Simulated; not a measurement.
A starting guess for ScTi3C:

```
CELL_PARAMETERS angstrom
      4.22680     0.00000     0.00000
      0.00000     4.22680     0.00000
      0.00000     0.00000     4.22680
ATOMIC_POSITIONS crystal
  Sc 0.00000 0.00000 0.00000
  Ti 0.00000 0.50000 0.50000
  Ti 0.50000 0.00000 0.50000
  Ti 0.50000 0.50000 0.00000
  C  0.50000 0.50000 0.50000
```

Q: What pressure does the unnamed program at the PBEsol level (PAW) find here?

A: 3.6 GPa.

Q: Cell and atoms are relaxed under the start's symmetry. What changes?

A: The volume grows by 2.6 % and the energy changes by -4 meV/atom; space group Pm-3m. Structure at the end of this first relaxation, on a coarse k-mesh:
```
CELL_PARAMETERS angstrom
      4.26303     0.00000     0.00000
      0.00000     4.26303     0.00000
      0.00000     0.00000     4.26303
ATOMIC_POSITIONS crystal
  Sc 0.00000 0.00000 0.00000
  Ti 0.00000 0.50000 0.50000
  Ti 0.50000 0.00000 0.50000
  Ti 0.50000 0.50000 0.00000
  C  0.50000 0.50000 0.50000
```

The start of the workflow was typed in or built on a structure type; neither database checked (COD, Materials Project) lists it. Its standing as an ambient phase is unchecked. The cell was relaxed with PBEsol under the symmetry of its start; its stability against distortions is not shown here. No spin polarisation was allowed.

Potentials: the earlier of the program's two PAW sets. The files were generated under PBE; for other functionals the program regenerates the frozen cores, and for LDA and PBEsol the local potential too.
